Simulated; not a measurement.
A plane-wave DFT run (scalar-relativistic PAW potentials unless the input names others): input and command.

```yaml
crystal:
  lattice:
    - [2.2933931806, -2.2934388091, -0.0116496391]
    - [2.2933931806, 2.2934388091, -0.0116496391]
    - [-2.2397644566, 0.0, 8.0967576019]
  atoms:
    - { symbol: In, position: [0.9092543615, 0.9092543615, 0.8197023739] }
    - { symbol: In, position: [0.0907456385, 0.0907456385, 0.1802976261] }
    - { symbol: W, position: [0.2907065544, 0.2907065544, 0.579930435] }
    - { symbol: W, position: [0.7092934456, 0.7092934456, 0.420069565] }
basis:
  ecutwfc: "400 K"
kpoints:
  mp_grid: { grid: [14, 14, 6] }
hamiltonian:
  xc: pbe
scf:
  occupations: { method: gaussian, width: 0.1 }
  max_iter: 100
output:
  forces: true
  eigenvalues: true
  stress: true
```

```bash
dft run input.yaml --threads 1 --pin off --max-ram 2560MiB --backend cpu --events-out ev --progress --plain --runs-dir out
```

Task: Will this input run?

Result: The program refuses it, because of a cutoff in the wrong unit (basis.ecutwfc: 420 → "400 K"). With the sound run's settings it is accepted.

Abridged log:
```
Error: inconsistent input (basis.ecutwfc, kpoints): the smallest per-k basis holds n_pw = 0 plane waves (k-point 1, counted from 0 among those solved) but the deck needs at least 28 band(s) per channel, and no run solves more bands than the smallest per-k basis has plane waves; raise basis.ecutwfc until the smallest per-k basis, which caps the automatic band count, holds at least 28 plane waves
```